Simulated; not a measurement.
## Calculated quadrupolar parameters for BiTe under strain

The cell is a COD entry, relaxed with PBE at fixed cell and then changed (z compressed by 3 %, ions relaxed).

```yaml
crystal:
  lattice:
    - [4.42200, 0.00000, 0.00000]
    - [-2.21100, 3.82956, 0.00000]
    - [0.00000, 0.00000, 23.32850]
  atoms:
    - { symbol: Bi, position: [0.00000, 0.00000, 0.12373] }
    - { symbol: Bi, position: [0.00000, 0.00000, 0.87627] }
    - { symbol: Bi, position: [0.33333, 0.66667, 0.29229] }
    - { symbol: Bi, position: [0.66667, 0.33333, 0.70771] }
    - { symbol: Bi, position: [0.66667, 0.33333, 0.46422] }
    - { symbol: Bi, position: [0.33333, 0.66667, 0.53578] }
    - { symbol: Te, position: [0.33333, 0.66667, 0.05124] }
    - { symbol: Te, position: [0.66667, 0.33333, 0.94876] }
    - { symbol: Te, position: [0.66667, 0.33333, 0.20854] }
    - { symbol: Te, position: [0.33333, 0.66667, 0.79146] }
    - { symbol: Te, position: [0.00000, 0.00000, 0.36567] }
    - { symbol: Te, position: [0.00000, 0.00000, 0.63433] }
```

Sites (sets of like atoms) are named by element and the number of their first atom in this list.

Computed with an electronic-structure code: DFT, PBE, plane waves and PAW, scalar-relativistic, 420 eV cutoff, Γ-centred 11×11×2 k-points, Fermi–Dirac smearing 0.05 eV.

Conventions: |V_zz| ≥ |V_yy| ≥ |V_xx|, η = (V_xx − V_yy)/V_zz, C_Q = eQV_zz/h.

²⁰⁹Bi: I = 9/2, Q = -516.0 mb. Q values from Pyykkö, Mol. Phys. 116, 1328 (2018).

| site | atoms (order as listed) | first shell | V_zz (10²¹ V/m²) | η | C_Q (MHz) |
| --- | --- | --- | --- | --- | --- |
| Bi1 | 1, 2 | 6 Te at 3.06–3.23 Å | -0.027 | 0.00 | 0.336 |
| Bi3 | 3, 4 | 6 Te at 3.07–3.21 Å | 1.65 | 0.00 | -20.6 |
| Bi5 | 5, 6 | 3 Bi at 3.05 Å, 3 Te at 3.44 Å | 5.89 | 0.00 | -73.5 |
| Te7 | 7, 8 | 3 Bi at 3.06 Å, 3 Te at 3.50 Å | -1.42 | 0.00 | – |
| Te9 | 9, 10 | 6 Bi at 3.21–3.23 Å | 6.29 | 0.00 | – |
| Te11 | 11, 12 | 6 Bi at 3.07–3.44 Å | -0.56 | 0.00 | – |

An axis of threefold or higher order runs through Bi1, Bi3, Bi5, Te7, Te9 and Te11, so V_zz lies along it and η is zero.

Te has no stable isotope with a ground-state quadrupole moment in the table, so no C_Q is given.

Spin–orbit coupling is left out, which by the program's warning shifts gradients at and beside heavy atoms such as Bi by some per cent, and by up to a factor of two. With a gap of 0.19 eV under a smearing of 0.05 eV the band edges are partly filled, so small gradients can hang on the smearing and the k-mesh.

The relaxation (4 steps) took 75 s of wall time (4.4 min of CPU time) and 2.1 GiB at its peak, on 4 threads of Intel Xeon Platinum 8259CL CPU @ 2.50GHz (Skylake/Cascade Lake) (x86_64; 16 cores open to the job, memory cap 8.0 GiB, no GPU), a shared host with a load of 0.5 a core.
